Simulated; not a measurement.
Si in space group Cmcm (No. 63; Si on 8f, Si on 8f, Si on 8f), PBEsol (plane waves, PAW). The conduction-band minimum lies on the Γ–Y line, 76 % of the way from Γ, with 2 equivalent valleys. Second derivatives d²E/dk² of the lowest band at one valley (eV·Å²), along Cartesian directions:

```json
[
 {"direction": "[100]", "d²E/dk²": "57.25"},
 {"direction": "[010]", "d²E/dk²": "23.63"},
 {"direction": "[001]", "d²E/dk²": "3.236"},
 {"direction": "[110]", "d²E/dk²": "40.46"},
 {"direction": "[101]", "d²E/dk²": "30.25"},
 {"direction": "[011]", "d²E/dk²": "13.45"}
]
```

Q: Find the principal effective masses, the density-of-states mass and the conductivity mass.

A: Off-diagonal terms follow from H_xy = H[110] − (H_xx + H_yy)/2, and m*/mₑ = 7.620 eV·Å² over each eigenvalue: 0.13, 0.32, 2.4. One valley's DOS mass (m₁m₂m₃)^(1/3) = 0.47, conductivity mass 3/(Σ 1/mᵢ) = 0.27 mₑ.

Q: What effective density of states Nc follows at 300 K for parabolic valleys?

A: Nc = 2.509e19 × 2 × (0.47)^(3/2) ≈ 1.6e19 cm⁻³.

Q: With the computed static dielectric constant 13.1 (mean of the diagonal), estimate a hydrogenic donor's binding energy and radius.

A: E = 13.606 eV × 0.27/13.1² ≈ 21 meV; a = 0.529 Å × ε/m* ≈ 26 Å. Semilocal masses tend to be too small when the gap is underestimated.

The first step of the workflow began from a Materials Project structure, measured or hypothetical; the Crystallography Open Database copy checked does not list it. It is not the phase usual at ambient conditions (space group No. 227). The cell was relaxed with PBEsol under the symmetry of its start; its stability against distortions is not shown here.

Potentials: the earlier of the program's two PAW sets. The files were generated under PBE; for other functionals the program regenerates the frozen cores, and for LDA and PBEsol the local potential too.
